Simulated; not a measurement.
# Polymorphs of GaBPN

The calculation used DFT PBE, scalar-relativistic, plane waves, PAW. All cells share a 420 eV cutoff and Γ-centred k meshes spaced at most about 0.3 Å⁻¹ (about 0.25 or finer for metals, 2π included). No spin polarisation.

The zero of energy is the elements' standard structures at the same level (N₂ as a molecule); no fitted shifts are applied. The references include black phosphorus.

These are static total energies at zero pressure. Only the structures computed here compete, so a lower one can exist. For metals, differences of a few meV/atom aren't resolved. No dispersion correction is applied, so the spacing and binding between layers, chains or molecules are poorly described (P3m1 at 15.3 Å³/atom, P3m1 at 15.5 Å³/atom, P4/nmm, P3m1 at 13.0 Å³/atom), and this can change margins and order among such cells. The reference form of P is held partly by dispersion forces, which this level lacks.

Invented guesses were relaxed alike, and ends that match in structure were merged. ΔE counts from the first row. Coordination counts N or P atoms around B and Ga (for each partner element, those within 1.25 times its shortest distance or 1.15 times the sum of covalent radii, where it is the nearest in units of that sum or under 1.3; the shortest distance is added where it exceeds 1.18 times the sum of covalent radii). The ends were matched against large subsets of the Crystallography Open Database and the Materials Project, so a missing match doesn't prove that a structure is unreported.

```tsv
#	reached from	type and space group	atoms	Å³/atom	coordination	ΔE (meV/atom)	gap on mesh (eV)	in databases
1	BaAlGeH type (P3m1)	P3m1 (No. 156)	4	15.3	Ga 3 from 2.8 Å, B 3	0	0.00	no match
2	SrGaGeH type (P3m1)	P3m1 (No. 156)	4	15.5	Ga 3 from 2.8 Å, B 3	0	0.00	no match
3	DyAsRuO type (P4/nmm)	P4/nmm (No. 129)	8	15.9	Ga 4, B 4	912	0.00	no match
4	LaCeNiPt type (Amm2)	Amm2 (No. 38)	4	12.0	Ga 3 from 2.8 Å, B 1	1039	0.00	no match
5	CaGaGeH type (P3m1)	P3m1 (No. 156)	4	13.0	Ga 6 from 3.2 Å, B 1	1096	0.00	no match
6	KNaICl type (P4/mmm)	P4/mmm (No. 123)	4	11.3	Ga 2, B 2 from 2.4 Å	1452	0.00	no match
```

The first two are tied within the noise. The first: Space group P3m1 (No. 156), trigonal, a = 2.592 Å, c = 10.542 Å. Ga has 6 Ga at 2.59 Å and 3 P at 2.77 Å; B is surrounded by 3 N at 1.50 Å; around P lie 6 P at 2.59 Å and 3 Ga at 2.77 Å; N has 3 B at 1.50 Å. Its energy over the elements is −0.31 eV/atom. Whether it is stable depends on the other phases of the system, which aren't compared here. An observed structure of this formula, if there is one, may be missing.

```
Ga B P N
1.0
     2.59228    0.00000    0.00000
    -1.29614    2.24498    0.00000
     0.00000    0.00000   10.54193
Ga B P N
1 1 1 1
Direct
  0.00000 0.00000 0.68042
  0.33333 0.66667 0.06362
  0.66667 0.33333 0.45887
  0.00000 0.00000 0.06309
```

The second: Space group P3m1 (No. 156), trigonal, a = 2.592 Å, c = 10.645 Å. Ga has 6 Ga at 2.59 Å and 3 P at 2.77 Å; around B lie 3 N at 1.50 Å; P is surrounded by 6 P at 2.59 Å and 3 Ga at 2.77 Å; around N lie 3 B at 1.50 Å. Counting N or P atoms around B and Ga, the first and the second both have Ga 3 from 2.8 Å, B 3. Cells relaxed within their symmetry can be saddle points.
